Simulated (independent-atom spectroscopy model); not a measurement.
Calculated for a thin film: kinematic factor at the mean atomic weight, Rutherford cross section in the laboratory frame with L'Ecuyer screening, area = atoms × cross section. Energy loss, isotope splitting and nuclear resonances are left out, resolution is ideal, and atoms about as light as the ion give no peak. Conditions: 1 MeV ⁴He ions, scattering angle 170°.

Question: Which composition gives this spectrum?

| energy (keV) | relative intensity |
| --- | --- |
| 779 | 10.5 |
| 840 | 100.0 |
| 878 | 97.2 |

In this model the signal per atom, relative to the largest, is 0.325 for the peak at 779, 0.617 for the peak at 840, 1.00 for the peak at 878.

A. Zr₁₀CuSb₂
B. Zr₁₀CuSb
C. Zr₅CuSb₃
D. Zr₂CuSb₃

Answer: C. Assignments: 779 Cu, 840 Zr, 878 Sb. Intensity over signal per atom gives Cu 10.5/0.325 ≈ 32, Zr 100.0/0.617 ≈ 160, Sb 97.2/1.00 ≈ 97, in the ratio 1 : 5 : 3.
